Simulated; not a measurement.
An input:

Input:
```yaml
crystal:
  lattice:
    - [-1.645440058, 1.645440058, 5.6021644364]
    - [1.645440058, -1.645440058, 5.6021644364]
    - [1.645440058, 1.645440058, -5.6021644364]
  atoms:
    - { symbol: Ta, position: [0.9993351415, 0.4993351415, 0.5] }
    - { symbol: Ta, position: [0.2493351415, 0.2493351415, 0.0] }
    - { symbol: P, position: [0.4166648585, 0.9166648585, 0.5] }
    - { symbol: P, position: [0.6666648585, 0.6666648585, 0.0] }
kpoints:
  mp_grid: { grid: [17, 17, 17] }
  band_path:
    path:
      - [[0.0, 0.0, 0.0], [0.0, 0.0, 0.5], [0.25, 0.25, 0.25], [0.0, 0.5, 0.0], [0.0, 0.0, 0.0], [0.5, 0.5, -0.5], [0.271567134, 0.728432866, -0.271567134]]  # Γ-X-P-N-Γ-M-S
      - [[-0.271567134, 0.271567134, 0.271567134], [0.0, 0.0, 0.0]]  # S_0-Γ
      - [[0.0, 0.0, 0.5], [-0.0431342679, 0.0431342679, 0.5]]  # X-R
      - [[0.5, 0.5, -0.0431342679], [0.5, 0.5, -0.5]]  # G-M
    npoints: 12
basis: { xc_grid: 2 }
hamiltonian:
  xc: lda
  pseudopotentials: { kind: paw }
scf:
  n_extra_bands: 8
  convergence: { dr2_threshold: 0.0000000001 }
  occupations: { method: gaussian, width: 0.05 }
checkpoint: { write: metal.run }
output:
  forces: true
  stress: true
  eigenvalues: true
  cutoff_correction: 700 eV
  dos:
    e_range: [-15.0, 12.0]
    de: 0.05
    nscf_kmesh: { grid: [26, 26, 26] }
    projected: { site_lists: { cell: [P, Ta] } }
```

Question: How many symmetry operations and irreducible k-points will the run report?

Answer: 8 operations, 405 of 4913 k-points.

Question: With a cutoff of 420 eV, how many plane waves at Γ?

Answer: 1207.

It took roughly 2.8 core-minutes on shared server cores.

Space group I4_1md. The first step of the workflow began from a Materials Project structure. This is the non-centrosymmetric NbAs-type structure in which TaP is known to crystallise. Symmetry was held in the LDA relaxation; of distortions, only those at the zone centre were tested. No spin polarisation was allowed. A small band overlap can be real or an error of a semilocal functional. Scalar-relativistic: spin–orbit coupling is off unless named, which matters more the heavier the elements.

Potentials: the later of the program's two PAW sets.

The program is a plane-wave DFT code.
